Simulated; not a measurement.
## Ta₃Ge and its competing phases

Computed with DFT PBE, scalar-relativistic, plane waves, PAW. Settings: cutoff 420 eV, Γ-centred meshes spaced at most about 0.3 Å⁻¹, and about 0.25 Å⁻¹ or finer for metals (2π included), Gaussian smearing. No spin polarisation.

Energies over the elements count from the elements' standard structures at the same level, with no fitted energy shifts.

These are static total energies at zero pressure. These runs have no spin–orbit coupling, which can matter for Ta.

The competitors are the elements and 3 reference phases of this chemical system (from databases or known types: Ta3Ge, Ta5Ge3, TaGe2), relaxed at the same level; other known phases may be missing.

The candidate was reached from: random cell.

```
CELL_PARAMETERS angstrom
3.42210 0.00000 0.00000
0.00000 3.42210 0.00000
0.00000 0.00000 5.95289
ATOMIC_POSITIONS crystal
Ta 0.00000 0.00000 0.00000
Ta 0.50000 0.50000 0.26064
Ta 0.50000 0.50000 0.73936
Ge 0.00000 0.00000 0.50000
```

Question: Is it stable, and against what?

Answer: Not the lowest form: another structure of the same formula lies lower. Its formation energy is -0.179 eV/atom. The lowest competing phase at this composition is this:

| phase | space group | source | share of atoms | ΔE_f (eV/atom) |
| --- | --- | --- | --- | --- |
| Ta3Ge | P4_2/n (No. 86) | Materials Project | 1.0000 | -0.283 |

The candidate lies 104 meV/atom above this phase. The candidate matches no cell in the subsets of the Crystallography Open Database and the Materials Project at hand. It is metastable at best. Whether it is a true minimum wasn't tested by phonons.
